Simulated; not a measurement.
An input:

Input:
```yaml
crystal:
  lattice:
    - [4.2214698868, 0.0, 0.0]
    - [-2.1107349434, 3.6559001633, 0.0]
    - [0.0, 0.0, 6.81672]
  atoms:
    - { symbol: Mg, position: [0.6666666667, 0.3333333333, 0.49831] }
    - { symbol: Mg, position: [0.3333333333, 0.6666666667, 0.99831] }
    - { symbol: Se, position: [0.6666666667, 0.3333333333, 0.87669] }
    - { symbol: Se, position: [0.3333333333, 0.6666666667, 0.37669] }
kpoints:
  mp_grid: { grid: [8, 8, 4] }
hamiltonian:
  xc: r2scan
  pseudopotentials: { paw: { folder: ./paw }, kind: paw }
scf:
  occupations: { method: gaussian, width: 0.01 }
relax:
  f_tol: 0.002
  max_steps: 60
  cell: { stress_tol: 0.008 }
output: { eigenvalues: true }
```

Problem. How many symmetry operations and irreducible k-points will the run report?

Solution. 12 operations, 30 of 256 k-points.

Problem. With a cutoff of 500 eV, how many plane waves at Γ?

Solution. 2719.

It took roughly 90 core-seconds on shared server cores.

Space group P6_3mc (wurtzite). The workflow started from a Materials Project entry (that database holds measured and hypothetical structures alike); the Crystallography Open Database copy checked does not list it. COD files the formula under space group No. 225. Whether it is the stable phase at ambient conditions was not checked. The r²SCAN relaxation kept the symmetry of its start; whether a distortion lowers the energy is not shown.

Potentials: the earlier of the program's two PAW sets. The files were generated under PBE; for other functionals the program regenerates the frozen cores, and for LDA and PBEsol the local potential too.

The program is a plane-wave DFT code.
